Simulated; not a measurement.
An elastic tensor (GPa, Voigt order, standard axes) from PBEsol in a plane-wave PAW code:

```tsv
	1	2	3	4	5	6
1	370	134	102	-1.3	0.0	0.0
2	134	370	102	1.3	0.0	0.0
3	102	102	368	0.0	0.0	0.0
4	-1.3	1.3	0.0	104	0.0	0.0
5	0.0	0.0	0.0	0.0	104	-1.3
6	0.0	0.0	0.0	0.0	-1.3	118
```

### Question
Which compound is it?
A) Al3GaN4, P3m1 (Pearson symbol hP8)
B) SiBCN, P3m1 (B on 1b, Si on 1c, C on 1b, N on 1c)
C) SiO2, P3_121 (Si on 3a, O on 6c)
D) SiBCN, R3m (B on 3a, N on 3a, Si on 3a, C on 3a)

### Answer
A, Al3GaN4, P3m1 (Pearson symbol hP8)

The start of the workflow was typed in or built on a structure type; neither database checked (COD, Materials Project) lists it. Whether it is the stable phase at ambient conditions was not checked. The cell was relaxed with PBEsol under the symmetry of its start; its stability against distortions is not shown here.

Potentials: the earlier of the program's two PAW sets. The files were generated under PBE; for other functionals the program regenerates the frozen cores, and for LDA and PBEsol the local potential too.
